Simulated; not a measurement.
C:
```cif
data_C6
_chemical_formula_sum 'C6'
_space_group_name_H-M_alt 'P63/mmc'
_space_group_IT_number 194
_space_group_name_Hall '-P 6c 2c'
_cell_length_a 4.43556
_cell_length_b 4.43556
_cell_length_c 2.51946
_cell_angle_alpha 90.000
_cell_angle_beta 90.000
_cell_angle_gamma 120.000
loop_
_atom_site_label
_atom_site_type_symbol
_atom_site_symmetry_multiplicity
_atom_site_Wyckoff_symbol
_atom_site_fract_x
_atom_site_fract_y
_atom_site_fract_z
_atom_site_occupancy
C1 C 6 h 0.10405 0.55203 0.25000 1
```

Relaxed with PBEsol. DFT-PBEsol with PAW potentials gives a gap of 2.24 eV.

Task: What gap does HSE06 give on the same cell (PAW)?

Result: 3.28 eV, 1.04 eV more. The hybrid was solved on a coarser mesh and at special points; its gap is the smallest among all of these.

```tsv
k	v1 PBEsol	c1 PBEsol	v1 HSE06	c1 HSE06
Γ	0.00	2.24	0.00	3.28
A	-5.37	5.52	…	…
K	-3.48	5.30	…	…
H	-4.51	4.15	…	…
M	-1.76	4.65	-1.92	5.93
L	-4.26	4.11	…	…
```

Task: Top valence (v1) and lowest conduction level (c1) in eV from each method's valence maximum (which need not be a listed point): supply the withheld HSE06 values.

Result: 
- A, v1 HSE06: -5.84
- A, c1 HSE06: 6.81
- H, v1 HSE06: -4.92
- H, c1 HSE06: 5.40
- L, v1 HSE06: -4.67
- L, c1 HSE06: 5.35
- K, v1 HSE06: -3.85
- K, c1 HSE06: 6.61

Cost on shared cores: the PBEsol run (SCF on a 7×7×11 mesh, then bands and DOS) about 15 core-seconds (a rough figure), the HSE06 run (SCF on 4×4×6, then a few points) around 60 core-seconds (rough); the tasks are unlike.

Space group P6_3/mmc. The start of the workflow was typed in or built on a structure type. Its sites differ from those of the usual phase in this space group: another stacking or structure type. The cell was relaxed with PBEsol under the symmetry of its start; phonons on a q-mesh show no instability.

Potentials: the earlier of the program's two PAW sets. The files were generated under PBE; for other functionals the program regenerates the frozen cores, and for LDA and PBEsol the local potential too.
